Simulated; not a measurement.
**AcAs (NiAs-type structure)**

The computed numbers are results of PBEsol, scalar-relativistic (no spin polarisation) in a plane-wave PAW code at 600 eV, 8×8×4 k-mesh, Gaussian smearing of 0.05 eV; PAW files: the program's generated set soft_2.

```xyz
4
Lattice="4.4136 0.0000 0.0000 -2.2068 3.8223 0.0000 0.0000 0.0000 7.7771" Properties=species:S:1:pos:R:3 pbc="T T T"
Ac    0.0000    0.0000    0.0000
Ac    0.0000    0.0000    3.8885
As    0.0000    2.5482    1.9443
As    2.2068    1.2741    5.8328
```

The structure was built from a prototype; whether the compound forms in it isn't claimed.

The cell above was scaled in volume, and shape and atoms were relaxed at each volume within its symmetry. Energies are counted from the cell above.

```json
{"V (Å³/atom)": "31.488", "ΔE (meV/atom)": "10.22", "P from the stress (GPa)": "2.57"}
{"V (Å³/atom)": "32.144", "ΔE (meV/atom)": "2.53", "P from the stress (GPa)": "1.23"}
{"V (Å³/atom)": "32.800", "ΔE (meV/atom)": "0.00", "P from the stress (GPa)": "0.00"}
{"V (Å³/atom)": "33.456", "ΔE (meV/atom)": "2.33", "P from the stress (GPa)": "-1.13"}
{"V (Å³/atom)": "34.112", "ΔE (meV/atom)": "9.07", "P from the stress (GPa)": "-2.15"}
```

**Question.** Do the energies and the pressures agree? Compare −ΔE/ΔV between neighbouring points (1 meV/Å³ = 0.1602 GPa) with the mean of their pressures.

**Answer.** 
```tsv
interval (Å³/atom)	−ΔE/ΔV (GPa)	mean P (GPa)
31.49 to 32.14	1.9	1.9
32.14 to 32.80	0.6	0.6
32.80 to 33.46	-0.6	-0.6
33.46 to 34.11	-1.6	-1.6
```
They differ by 0.02 GPa at most.

**Question.** What do the two routes give for V0, B0 and B0′?

**Answer.** A third-order Birch–Murnaghan fit of the energies: V0 = 32.81 Å³/atom, B0 = 59 GPa, B0′ = 2.9. A polynomial of P in ln V, with B = −dP/d ln V at P = 0: V0 = 32.80 Å³/atom, B0 = 59 GPa, B0′ = 3.4. B0′ isn't converged to its last digit.

Gaps on the mesh from the smallest volume to the largest (eV): metal, metal, metal, metal, 0.02.

B0·V0 = 58.7 GPa × 32.81 Å³ = 12.02 eV/atom sets the scale: near the minimum ΔE ≈ ½ B0 V0 x², with x = V/V0 − 1, and a pressure of 0.6 GPa squeezes the volume by about 1 %. At the ends of the curve: x = −4.0 % predicts 9.7 meV/atom and the run gives 10.2; x = +4.0 % predicts 9.5 meV/atom and the run gives 9.1. The curve is steeper than the parabola on the compressed side and flatter on the expanded side: the bulk modulus rises with pressure.

These numbers lack spin–orbit coupling.

Wall-clock times with 4 atoms in the input, where recorded: PBEsol fixed-volume relaxation (4 runs), 23 to 45 s each; PBEsol single point, 54 s. They ran on 4 threads of Arm Neoverse N1. Launch command: `dft run input.yaml --threads 4 --pin off --max-ram 4096MiB --backend cpu --events-out ev --progress --plain --runs-dir out`. This isn't a like-for-like benchmark. The hosts were shared, and the program was a development build.
